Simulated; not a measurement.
The cell was built from the zincblende type and relaxed in the same program, and has space group F-43m; it needn't be a known or the stable phase.

Input and log of a run on VSb: DFT, PBE, all-electron LAPW, scalar-relativistic.

```yaml
crystal:
  lattice:
    - [0.0, 3.0893673985, 3.0893673985]
    - [3.0893673985, 0.0, 3.0893673985]
    - [3.0893673985, 3.0893673985, 0.0]
  atoms:
    - { symbol: V, position: [0.0, 0.0, 0.0], spin: 1.5 }
    - { symbol: Sb, position: [0.25, 0.25, 0.25] }
magnetization:
  spin_polarized: true
kpoints:
  mp_grid: { grid: [10, 10, 10] }
  band_path:
    path:
      - [0.0, 0.0, 0.0]
      - [-0.5, -0.5, 0.0]
      - [-0.375, -0.375, 0.25]
      - [-0.375, 0.0, 0.375]
      - [0.0, 0.0, 0.0]
      - [0.0, 0.0, 0.5]
      - [-0.5, -0.25, 0.25]
      - [-0.5, -0.5, 0.0]
    npoints: 8
scf:
  occupations: { method: fermi_dirac, width: 0.05 }
hamiltonian:
  xc: pbe
  pseudopotentials: { kind: all_electron, lapw: { basis_error: 0.001 } }
output:
  forces: true
  stress: true
  eigenvalues: true
  fatbands: true
  populations: true
  dos: { projected: true, de: 0.2, e_range: [-14, 8] }
```

The log:

```
V: projections on atomic orbitals take those of the free atom 1s2 2s2 2p6 3s2 3p6 3d3 4s2, of charge +0.00 (hamiltonian.pseudopotentials.projection_atoms)
Sb: projections on atomic orbitals take those of the free atom 1s2 2s2 2p6 3s2 3p6 3d10 4s2 4p6 4d10 5s2 5p3, of charge +0.00 (hamiltonian.pseudopotentials.projection_atoms)
LAPW: plane waves up to 8.324 Å⁻¹, error target 1.0e-3 eV per atom; small_component_spin mean_spin; V in spheres of 1.298 Å, 13 of its electrons in bands, Dirac shells []; Sb in spheres of 1.378 Å, 23 of its electrons in bands, Dirac shells []
Engine: dft
Pseudopotentials: kind: all_electron
Pseudopotential: V, LAPW, valence charge 13, Koelling and Harmon's equation, gaussian nucleus
Pseudopotential: Sb, LAPW, valence charge 23, Koelling and Harmon's equation, gaussian nucleus
Functional definition: PBE
  parameter kappa = 0.804
  parameter beta = 0.06672455060314922
  exchange = pbe_x(kappa = kappa, mu = beta*pi^2/3)
  correlation = pbe_c(beta = beta)
Crystal: 2 atoms, lattice volume = 58.971 Å³
Basis set: ecut = 263.95809771051717 eV, 537 PW (Γ), exchange–correlation at level 2
Bands: 23, of which v1, the nominal top of the filled ones, is band 18 counted from 1 (17 counted from 0)
Symmetry: 24 space group operations
Space group: F-43m (ITA 216), of the structure as read, at distance tolerance 3.9e-5 Å
Magnetic group: BNS 216.74 (UNI 1576), of the structure as read, at distance tolerance 3.9e-5 Å
k-points: 47 of 1000 (time reversal used)
Non-local potential: V, projectors of the file, none
Non-local potential: Sb, projectors of the file, none
Initial density: superposition of atomic densities (chi_scale 0.1, normalization cell)
Starting moments: Σ|m| = 1.5 μB on 1 of 2 sites
Initial wavefunctions: plane waves of lowest kinetic energy (no species holds an atomic orbital)
Functional: x = pbe(κ = 0.804, μ = 0.2195149727645171), c = pbe(β = 0.06672455060314922)
iter 1 solved again at ethr=1.30e-3 eV; its pass at ethr=1.00e-1 eV (dr2=4.67e-1 eV) is discarded
SCF iter   1: F=—  HF=-202199.132417 eV  |F-HF|=—  |Δ(HF+E_count)|=         —  Δρ=2.11e-2 (↑2.11e-2 ↓1.63e-2)  dr2=4.69e-1  dr2_m=1.19e-1  M=2.000 μB ∫|m|=2.359 μB  β_m=0.30  ethr=1.30e-3  ⟨swp⟩=2.0  Hψ=14175  notcnv=0
Mixer restart at iter 1: flushing history
preconditioner: auto → Kerker (q_TF=auto, 2.513 Å⁻¹)  [metal: Δε(μ)=0.053 eV  Ē_g=5.394 eV  σ=0.050 eV  W_gap=0.25  n_scr=14 (ndim 8)  ℏωp=15.3 eV  f_vac=0.016  D(μ)=2.14/eV (n_scr^D=14)]
spin=Collinear: Kerker preconditioning applied to the charge; magnetization (m = ρ↑ − ρ↓) channel mixes plain (no charge-response kernel on spin).
SCF iter   2: F=—  HF=-202199.098971 eV  |F-HF|=—  |Δ(HF+E_count)|=   3.34e-2  Δρ=1.46e-2 (↑1.46e-2 ↓1.32e-2)  dr2=3.24e-1  dr2_m=5.71e-2  M=2.000 μB ∫|m|=2.372 μB  β_m=0.58  ethr=1.30e-3  ⟨swp⟩=2.0  Hψ=6580  notcnv=0
SCF iter   3: F=—  HF=-202199.087543 eV  |F-HF|=—  |Δ(HF+E_count)|=   1.14e-2  Δρ=7.55e-3 (↑7.55e-3 ↓4.18e-3)  dr2=1.32e-1  dr2_m=6.33e-3  M=2.000 μB ∫|m|=2.515 μB  β_m=0.51  ethr=8.99e-4  ⟨swp⟩=2.2  Hψ=6596  notcnv=0
SCF iter   4: F=—  HF=-202199.057965 eV  |F-HF|=—  |Δ(HF+E_count)|=         —  Δρ=2.58e-3 (↑2.20e-3 ↓2.58e-3)  dr2=3.52e-2  dr2_m=1.46e-4  M=2.000 μB ∫|m|=2.506 μB  β_m=0.51  ethr=3.66e-4  ⟨swp⟩=2.5  Hψ=6631  notcnv=0
Mixer restart at iter 4: flushing history
SCF iter   5: F=—  HF=-202199.059777 eV  |F-HF|=—  |Δ(HF+E_count)|=         —  Δρ=1.94e-3 (↑1.73e-3 ↓1.94e-3)  dr2=2.18e-2  dr2_m=2.99e-5  M=2.000 μB ∫|m|=2.511 μB  β_m=0.76  ethr=9.78e-5  ⟨swp⟩=2.0  Hψ=6135  notcnv=0
the basis was enlarged: its passes take 959.9 KiB over the memory plan, 2 of 2 planned eigensolver slots
SCF iter   6: F=—  HF=-202199.060926 eV  |F-HF|=—  |Δ(HF+E_count)|=   1.15e-3  Δρ=9.17e-4 (↑9.17e-4 ↓6.68e-4)  dr2=3.27e-3  dr2_m=3.92e-5  M=2.000 μB ∫|m|=2.503 μB  β_m=0.62  ethr=6.05e-5  ⟨swp⟩=2.0  Hψ=6483  notcnv=0
SCF iter   7: F=—  HF=-202199.061843 eV  |F-HF|=—  |Δ(HF+E_count)|=   9.17e-4  Δρ=3.95e-4 (↑3.95e-4 ↓2.95e-4)  dr2=4.97e-4  dr2_m=8.76e-6  M=2.000 μB ∫|m|=2.510 μB  β_m=0.68  ethr=9.08e-6  ⟨swp⟩=2.3  Hψ=6177  notcnv=0
SCF iter   8: F=—  HF=-202199.062282 eV  |F-HF|=—  |Δ(HF+E_count)|=   4.39e-4  Δρ=1.67e-4 (↑1.67e-4 ↓1.49e-4)  dr2=7.46e-5  dr2_m=7.13e-7  M=2.000 μB ∫|m|=2.507 μB  β_m=0.81  ethr=1.38e-6  ⟨swp⟩=3.0  Hψ=6383  notcnv=0
SCF iter   9: F=—  HF=-202199.062442 eV  |F-HF|=—  |Δ(HF+E_count)|=   1.61e-4  Δρ=6.23e-5 (↑6.23e-5 ↓5.38e-5)  dr2=8.83e-6  dr2_m=9.01e-8  M=2.000 μB ∫|m|=2.506 μB  β_m=0.83  ethr=2.07e-7  ⟨swp⟩=3.0  Hψ=6562  notcnv=0
SCF iter  10: F=—  HF=-202199.062455 eV  |F-HF|=—  |Δ(HF+E_count)|=   1.31e-5  Δρ=2.77e-5 (↑2.77e-5 ↓2.61e-5)  dr2=2.29e-6  dr2_m=1.03e-8  M=2.000 μB ∫|m|=2.506 μB  β_m=0.79  ethr=2.45e-8  ⟨swp⟩=3.0  Hψ=6427  notcnv=0
SCF iter  11: F=—  HF=-202199.062459 eV  |F-HF|=—  |Δ(HF+E_count)|=   3.50e-6  Δρ=1.12e-5 (↑1.12e-5 ↓1.06e-5)  dr2=5.13e-7  dr2_m=2.12e-9  M=2.000 μB ∫|m|=2.506 μB  β_m=0.90  ethr=6.36e-9  ⟨swp⟩=3.0  Hψ=6542  notcnv=0
SCF iter  12: F=—  HF=-202199.062460 eV  |F-HF|=—  |Δ(HF+E_count)|=   6.82e-7  Δρ=3.79e-6 (↑3.79e-6 ↓3.62e-6)  dr2=7.03e-8  dr2_m=1.49e-10  M=2.000 μB ∫|m|=2.506 μB  β_m=0.95  ethr=1.42e-9  ⟨swp⟩=3.0  Hψ=6534  notcnv=0
iter 13 solved again at ethr=1.26e-11 eV; its pass at ethr=1.95e-10 eV (dr2=4.52e-9 eV) is discarded
SCF iter  13: F=-202199.062460 eV  HF=-202199.062460 eV  |F-HF|=4.69e-9  |Δ(HF+E_count)|=   5.73e-8  Δρ=1.10e-6 (↑1.10e-6 ↓1.03e-6)  dr2=4.52e-9  dr2_m=4.57e-11  M=2.000 μB ∫|m|=2.506 μB  ethr=1.26e-11  ⟨swp⟩=2.0  Hψ=10829  notcnv=0
SCF 1 converged in 13 iterations: F = -202199.062460 eV  dr2 = 4.52e-9
NSCF: frozen V_eff on 57 k-points
SCF converged after 13 iterations
Magnetization: 2.0000 μB (19.0000 up, 17.0000 down)
Absolute magnetization: 2.5063 μB (∫|ρ↑−ρ↓|)
Spin contamination: 0.0954 ħ² per cell (⟨S²⟩ above its minimum at these occupations)
Per-site moments (μB) at R_I (Å): [(2.038458529926242, 1.2975762049080912), (-0.1865012867139626, 1.3778944039487329)]
Free energy (F): -202199.062460 eV
Harris-Foulkes:  -202199.062460 eV  (|F-HF|=4.69e-9)
Internal energy: -202199.045036 eV  (E = F + TS)
E sigma→0 (E₀):  -202199.053748 eV
Entropy (-TS):   -0.017424 eV (-8.712 meV/atom)
Fermi energy:    8.890588 eV
--- Per-component energies (eV) ---
  E_band       = -1200.187363
  E_kinetic    = 211976.765380
  E_xc         = -5880.103506
  E_electrostatic = -408295.706910  (all electrons and nuclei)
  E_smearing   = -0.017424  (= −TS)
  E_closure    = 0.000000  (closes the sum)
  E_atoms      = -202187.748053  (free atoms, spherical and without spin; not in F)
  Σ components = -202199.062460   (vs F -202199.062460, Δ=0.00e0)
  Basis errors (estimates in eV, not in F): energy 4.6e-4 per atom: plane waves 4.2e-4 (2.4e-4 summed), levels above the bands 4.8e-48, relativity 2.5e-8, radial functions 4.7e-5, core shells 1.1e-7; eigenvalues (radial functions only) 1.2e-6; not estimated: angular momenta, meshes, grids; target (lapw.basis_error) 1.0e-3; muffin-tin radii V 1.298 Å, Sb 1.378 Å
--- Forces (eV/Å), atoms counted from 1 ---
  atom   1  V      0.00000000    -0.00000000     0.00000000
  atom   2  Sb    -0.00000000     0.00000000     0.00000000
  max |Σ_I F_I| component: 1.39e-16 eV/Å
--- Stress (GPa, compression-positive) ---
        0.019549       0.000000       0.000000
        0.000000       0.019549      -0.000000
        0.000000      -0.000000       0.019549
  P = ⅓ Tr σ = 0.0195 GPa (0.195 kbar)
--- Band table (eV; the first three rows and the last of 94) ---
  k-point 0 ↑: bands = ["-134.0737", "-87.0427", "-87.0427", "-87.0427", "-55.7554", "-29.6315", "-29.6315", "-29.6315", "-18.8656", "-18.8656", "-18.8656", "-18.8481", "-18.8481", "-0.5761", "7.2032", "7.2032", "7.2032", "8.5789", "8.5789", "12.7340", "13.0177", "13.0177", "13.0177"]
  k-point 1 ↑: bands = ["-134.0737", "-87.0427", "-87.0427", "-87.0427", "-55.7554", "-29.6317", "-29.6315", "-29.6315", "-18.8660", "-18.8656", "-18.8656", "-18.8480", "-18.8480", "-0.4968", "7.0523", "7.2253", "7.2253", "8.5706", "8.5706", "11.9405", "12.7964", "12.7964", "13.3689"]
  k-point 2 ↑: bands = ["-134.0737", "-87.0427", "-87.0427", "-87.0427", "-55.7554", "-29.6323", "-29.6315", "-29.6315", "-18.8672", "-18.8655", "-18.8655", "-18.8477", "-18.8477", "-0.2744", "6.6587", "7.2756", "7.2756", "8.5682", "8.5682", "10.8317", "12.3378", "12.3378", "13.6000"]
  k-point 46 ↓: bands = ["-134.0864", "-87.0574", "-87.0574", "-87.0574", "-53.7499", "-27.6454", "-27.6447", "-27.6438", "-18.9090", "-18.9056", "-18.9032", "-18.8884", "-18.8869", "0.6976", "6.3625", "6.9954", "7.7751", "9.6106", "10.3665", "10.9362", "10.9797", "11.7145", "15.4490"]
--- Löwdin populations: 2 sites ---
  site symbol       q [e]    m [muB]
     0      V     22.3687     2.4109
     1     Sb     51.5466    -0.4480
  spilling = 0.001145 (of n_electrons = 74.000000)
```

Other magnetic orders may lie lower; this is the state that the run reached.

Time and hardware: the run behind this (2 atoms in its input) needed 81 s of wall time on one thread (processor not recorded). The program was a development build.
